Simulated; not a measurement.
The geometry is COD entry 1527720, unchecked; take it as a test cell.

An input for YZn$_{5}$ and the output that it gave: DFT, PBE, all-electron LAPW, scalar-relativistic.

Command: `dft run input.yaml --threads 2 --pin off --max-ram 6144MiB --backend cpu --events-out ev --progress --plain --runs-dir out` The run took 120 s on 2 threads of Arm Neoverse V1 (shared host), peak memory 0.76 GiB.

```yaml
crystal:
  lattice:
    - [5.1849992558, 0.0, 0.0]
    - [-2.5924996279, 4.4903410741, 0.0]
    - [0.0, 0.0, 4.382]
  atoms:
    - { symbol: "Y", position: [0.0, 0.0, 0.0] }
    - { symbol: Zn, position: [0.5, 0.0, 0.5] }
    - { symbol: Zn, position: [0.5, 0.5, 0.5] }
    - { symbol: Zn, position: [0.0, 0.5, 0.5] }
    - { symbol: Zn, position: [0.3333333333, 0.6666666667, 0.0] }
    - { symbol: Zn, position: [0.6666666667, 0.3333333333, 0.0] }
kpoints:
  mp_grid: { grid: [7, 7, 7] }
  band_path:
    path:
      - [0.0, 0.0, 0.0]
      - [0.5, 0.0, 0.0]
      - [0.3333333333, 0.3333333333, 0.0]
      - [0.0, 0.0, 0.0]
      - [0.0, 0.0, 0.5]
      - [0.5, 0.0, 0.5]
      - [0.3333333333, 0.3333333333, 0.5]
      - [0.0, 0.0, 0.5]
      - [0.5, 0.0, 0.5]
    npoints: 14
scf:
  occupations: { method: fermi_dirac, width: 0.05 }
hamiltonian:
  xc: pbe
  pseudopotentials: { kind: all_electron, lapw: { basis_error: 0.001 } }
output:
  forces: true
  stress: true
  eigenvalues: true
  populations: true
  dos: { projected: true, de: 0.2, e_range: [-14, 8] }
```

What the program printed:

```
Y: projections on atomic orbitals take those of the free atom 1s2 2s2 2p6 3s2 3p6 3d10 4s2 4p6 4d1 5s2, of charge +0.00 (hamiltonian.pseudopotentials.projection_atoms)
Zn: projections on atomic orbitals take those of the free atom 1s2 2s2 2p6 3s2 3p6 3d10 4s2, of charge +0.00 (hamiltonian.pseudopotentials.projection_atoms)
LAPW: plane waves up to 8.623 Å⁻¹, error target 1.0e-3 eV per atom; small_component_spin mean_spin; Zn in spheres of 1.296 Å, 20 of its electrons in bands, Dirac shells []; Y in spheres of 1.296 Å, 29 of its electrons in bands, Dirac shells []
Engine: dft
Pseudopotentials: kind: all_electron
Pseudopotential: Y, LAPW, valence charge 29, Koelling and Harmon's equation, gaussian nucleus
Pseudopotential: Zn, LAPW, valence charge 20, Koelling and Harmon's equation, gaussian nucleus
Functional definition: PBE
  parameter kappa = 0.804
  parameter beta = 0.06672455060314922
  exchange = pbe_x(kappa = kappa, mu = beta*pi^2/3)
  correlation = pbe_c(beta = beta)
Crystal: 6 atoms, lattice volume = 102.024 Å³
Basis set: ecut = 283.278190334857 eV, 1099 PW (Γ), exchange–correlation at level 2
Bands: 78, of which v1, the nominal top of the filled ones, is band 65 counted from 1 (64 counted from 0)
Symmetry: 24 space group operations
Space group: P6/mmm (ITA 191), of the structure as read, at distance tolerance 4.7e-5 Å
k-points: 32 of 343
Non-local potential: Y, projectors of the file, none
Non-local potential: Zn, projectors of the file, none
Initial density: superposition of atomic densities (chi_scale 0.1, normalization cell, long waves kept (reshape's long-wave potential 0.00 eV rms))
Initial wavefunctions: plane waves of lowest kinetic energy (no species holds an atomic orbital)
Functional: x = pbe(κ = 0.804, μ = 0.2195149727645171), c = pbe(β = 0.06672455060314922)
iter 1 solved again at ethr=5.29e-4 eV; its pass at ethr=1.00e-1 eV (dr2=6.82e-1 eV) is discarded
SCF iter   1: F=—  HF=-336487.193538 eV  |F-HF|=—  |Δ(HF+E_count)|=         —  Δρ=2.26e-2  dr2=6.83e-1  ethr=5.29e-4  ⟨swp⟩=2.2  Hψ=15506  notcnv=0
preconditioner: auto → Kerker (q_TF=auto, 2.837 Å⁻¹)  [metal: Δε(μ)=0.095 eV  Ē_g=11.884 eV  σ=0.050 eV  W_gap=0.39  n_scr=44 (ndim 8)  ℏωp=30.5 eV  f_vac=0.008  D(μ)=2.46/eV (n_scr^D=20)]
SCF iter   2: F=—  HF=-336486.768087 eV  |F-HF|=—  |Δ(HF+E_count)|=   4.25e-1  Δρ=6.99e-3  dr2=6.91e-2  ethr=5.29e-4  ⟨swp⟩=3.0  Hψ=7953  notcnv=0
SCF iter   3: F=—  HF=-336486.140428 eV  |F-HF|=—  |Δ(HF+E_count)|=   6.28e-1  Δρ=9.04e-3  dr2=8.11e-2  ethr=5.36e-5  ⟨swp⟩=3.0  Hψ=8414  notcnv=0
SCF iter   4: F=—  HF=-336486.113070 eV  |F-HF|=—  |Δ(HF+E_count)|=   2.74e-2  Δρ=4.06e-3  dr2=1.89e-2  ethr=5.36e-5  ⟨swp⟩=2.0  Hψ=7284  notcnv=0
iter 5 solved again at ethr=1.43e-6 eV; its pass at ethr=1.46e-5 eV (dr2=1.85e-3 eV) is discarded
SCF iter   5: F=—  HF=-336486.115252 eV  |F-HF|=—  |Δ(HF+E_count)|=   2.18e-3  Δρ=1.12e-3  dr2=1.85e-3  ethr=1.43e-6  ⟨swp⟩=2.0  Hψ=12364  notcnv=0
SCF iter   6: F=—  HF=-336486.116449 eV  |F-HF|=—  |Δ(HF+E_count)|=   1.20e-3  Δρ=4.18e-4  dr2=3.70e-4  ethr=1.43e-6  ⟨swp⟩=2.0  Hψ=7260  notcnv=0
SCF iter   7: F=—  HF=-336486.115169 eV  |F-HF|=—  |Δ(HF+E_count)|=   1.28e-3  Δρ=2.73e-4  dr2=1.28e-4  ethr=2.87e-7  ⟨swp⟩=2.9  Hψ=7340  notcnv=0
SCF iter   8: F=—  HF=-336486.115163 eV  |F-HF|=—  |Δ(HF+E_count)|=   5.73e-6  Δρ=1.24e-4  dr2=4.16e-5  ethr=9.90e-8  ⟨swp⟩=2.0  Hψ=7260  notcnv=0
SCF iter   9: F=—  HF=-336486.115153 eV  |F-HF|=—  |Δ(HF+E_count)|=   1.06e-5  Δρ=3.59e-5  dr2=2.81e-6  ethr=3.22e-8  ⟨swp⟩=2.7  Hψ=7294  notcnv=0
SCF iter  10: F=—  HF=-336486.115150 eV  |F-HF|=—  |Δ(HF+E_count)|=   2.73e-6  Δρ=1.45e-5  dr2=5.21e-7  ethr=2.18e-9  ⟨swp⟩=2.0  Hψ=7261  notcnv=0
SCF iter  11: F=—  HF=-336486.115150 eV  |F-HF|=—  |Δ(HF+E_count)|=   3.47e-7  Δρ=8.93e-6  dr2=1.58e-7  ethr=4.04e-10  ⟨swp⟩=2.0  Hψ=7260  notcnv=0
SCF iter  12: F=-336486.115150 eV  HF=-336486.115150 eV  |F-HF|=4.33e-8  |Δ(HF+E_count)|=   2.19e-8  Δρ=4.29e-6  dr2=4.02e-8  ethr=1.22e-10  ⟨swp⟩=2.0  Hψ=7260  notcnv=0
SCF 1 converged in 12 iterations: F = -336486.115150 eV  dr2 = 4.02e-8
NSCF: frozen V_eff on 113 k-points
SCF converged after 12 iterations
Free energy (F): -336486.115150 eV
Harris-Foulkes:  -336486.115150 eV  (|F-HF|=4.33e-8)
Internal energy: -336486.097372 eV  (E = F + TS)
E sigma→0 (E₀):  -336486.106261 eV
Entropy (-TS):   -0.017777 eV (-2.963 meV/atom)
Fermi energy:    13.806432 eV
--- Per-component energies (eV) ---
  E_band       = -6411.530613
  E_kinetic    = 343864.362702
  E_xc         = -12737.328761
  E_electrostatic = -667613.131313  (all electrons and nuclei)
  E_smearing   = -0.017777  (= −TS)
  E_closure    = 0.000000  (closes the sum)
  E_atoms      = -336474.306427  (free atoms, spherical and without spin; not in F)
  Σ components = -336486.115150   (vs F -336486.115150, Δ=0.00e0)
  Basis errors (estimates in eV, not in F): energy 2.8e-4 per atom: plane waves 2.6e-4 (1.4e-4 summed), levels above the bands 6.1e-70, relativity 3.6e-8, radial functions 2.3e-5, core shells 7.3e-11; eigenvalues (radial functions only) 1.5e-5; not estimated: angular momenta, meshes, grids; target (lapw.basis_error) 1.0e-3; muffin-tin radii Zn 1.296 Å, Y 1.296 Å
--- Forces (eV/Å), atoms counted from 1 ---
  atom   1  Y      0.00000000     0.00000000     0.00000000
  atom   2  Zn     0.00000000     0.00000000     0.00000000
  atom   3  Zn    -0.00000000    -0.00000000     0.00000000
  atom   4  Zn    -0.00000000    -0.00000000    -0.00000000
  atom   5  Zn    -0.00000000    -0.00000000     0.00000000
  atom   6  Zn     0.00000000     0.00000000    -0.00000000
  max |Σ_I F_I| component: 5.78e-19 eV/Å
--- Stress (GPa, compression-positive) ---
        3.038869       0.000000      -0.000000
       -0.000000       3.038869      -0.000000
       -0.000000      -0.000000      -3.824281
  P = ⅓ Tr σ = 0.7512 GPa (7.512 kbar)
--- Band table (eV; the first three rows and the last of 32) ---
  k-point 0: bands = ["-349.8087", "-267.5191", "-267.5191", "-267.5093", "-132.1278", "-132.1278", "-132.1205", "-132.1205", "-132.1194", "-112.6835", "-112.6832", "-112.5170", "-112.5140", "-112.5140", "-66.8431", "-66.8431", "-66.8405", "-66.8405", "-66.8229", "-66.8207", "-66.7120", "-66.6821", "-66.6821", "-66.6698", "-66.6683", "-66.6683", "-66.6385", "-66.6385", "-66.6280", "-29.0272", "-9.0770", "-9.0770", "-8.9594", "4.0062", "5.5376", "5.9206", "5.9241", "5.9241", "5.9573", "5.9573", "6.1180", "6.1180", "6.2431", "6.2431", "6.2445", "6.2591", "6.3975", "6.3975", "6.4717", "6.6785", "6.6785", "6.8167", "6.8167", "6.8224", "6.8893", "6.8893", "7.0878", "7.0878", "7.2745", "10.5832", "11.3708", "11.3708", "12.0122", "12.6982", "13.6627", "13.6627", "16.1725", "16.1725", "16.4835", "17.8866", "17.8866", "18.9547", "19.4291", "19.4916", "19.4916", "20.4207", "21.1165", "21.1165"]
  k-point 1: bands = ["-349.8087", "-267.5191", "-267.5191", "-267.5093", "-132.1278", "-132.1278", "-132.1205", "-132.1205", "-132.1194", "-112.6835", "-112.6832", "-112.5170", "-112.5140", "-112.5140", "-66.8431", "-66.8431", "-66.8404", "-66.8404", "-66.8225", "-66.8209", "-66.7117", "-66.6821", "-66.6821", "-66.6702", "-66.6682", "-66.6682", "-66.6385", "-66.6385", "-66.6280", "-29.0269", "-9.0764", "-9.0764", "-8.9673", "4.1637", "5.5830", "5.7448", "5.9464", "5.9464", "5.9630", "5.9630", "6.0264", "6.0264", "6.2547", "6.3167", "6.3167", "6.3683", "6.3683", "6.4439", "6.4620", "6.7082", "6.7082", "6.8212", "6.8622", "6.8622", "6.9042", "6.9042", "7.0355", "7.0355", "7.2746", "10.4427", "10.7048", "11.4471", "11.4471", "13.5274", "13.5274", "14.0893", "16.4124", "16.4124", "17.0331", "17.0331", "17.1133", "17.1601", "19.7591", "19.7591", "20.4077", "21.0040", "21.0040", "21.5508"]
  k-point 2: bands = ["-349.8087", "-267.5191", "-267.5191", "-267.5093", "-132.1278", "-132.1278", "-132.1205", "-132.1205", "-132.1194", "-112.6835", "-112.6832", "-112.5170", "-112.5140", "-112.5140", "-66.8433", "-66.8433", "-66.8404", "-66.8404", "-66.8218", "-66.8216", "-66.7111", "-66.6822", "-66.6822", "-66.6709", "-66.6680", "-66.6680", "-66.6385", "-66.6385", "-66.6280", "-29.0263", "-9.0749", "-9.0749", "-8.9850", "4.5909", "5.5387", "5.7318", "5.8335", "5.8335", "6.0498", "6.0498", "6.0641", "6.0641", "6.2728", "6.3303", "6.3303", "6.3363", "6.3363", "6.3852", "6.7212", "6.7212", "6.7271", "6.8186", "6.8833", "6.8833", "6.9308", "6.9308", "7.0244", "7.0244", "7.2746", "8.7182", "11.0570", "11.6602", "11.6602", "13.2716", "13.2716", "15.4149", "15.4269", "15.7803", "15.7803", "16.9673", "16.9673", "18.7566", "19.9179", "19.9179", "20.4206", "20.6031", "20.6031", "22.0238"]
  k-point 31: bands = ["-349.8087", "-267.5191", "-267.5191", "-267.5093", "-132.1278", "-132.1278", "-132.1205", "-132.1205", "-132.1194", "-112.6834", "-112.6833", "-112.5158", "-112.5152", "-112.5140", "-66.8437", "-66.8422", "-66.8416", "-66.8401", "-66.8216", "-66.8215", "-66.6986", "-66.6931", "-66.6802", "-66.6700", "-66.6694", "-66.6679", "-66.6405", "-66.6350", "-66.6328", "-29.0255", "-9.0845", "-9.0803", "-8.9963", "5.6675", "5.7100", "5.8452", "5.9212", "5.9630", "5.9960", "6.0568", "6.0595", "6.1424", "6.2025", "6.2579", "6.4200", "6.4931", "6.5034", "6.5524", "6.6009", "6.6509", "6.6786", "6.7235", "6.7728", "6.7969", "6.8114", "6.8627", "6.9959", "6.9998", "7.6999", "8.3492", "9.0553", "9.7723", "10.9500", "12.0825", "14.6939", "15.1038", "15.6027", "16.0040", "17.2138", "18.2725", "19.1843", "19.5726", "19.8042", "20.0394", "21.6245", "22.1093", "22.5993", "22.7658"]
--- Löwdin populations: 6 sites ---
  site symbol       q [e]
     0      Y     40.0200
     1     Zn     29.2752
     2     Zn     29.2752
     3     Zn     29.2752
     4     Zn     29.2250
     5     Zn     29.2250
  spilling = 0.014309 (of n_electrons = 189.000000)
```

Spin polarisation is left out, and whether a magnetic state lies lower isn't shown here.
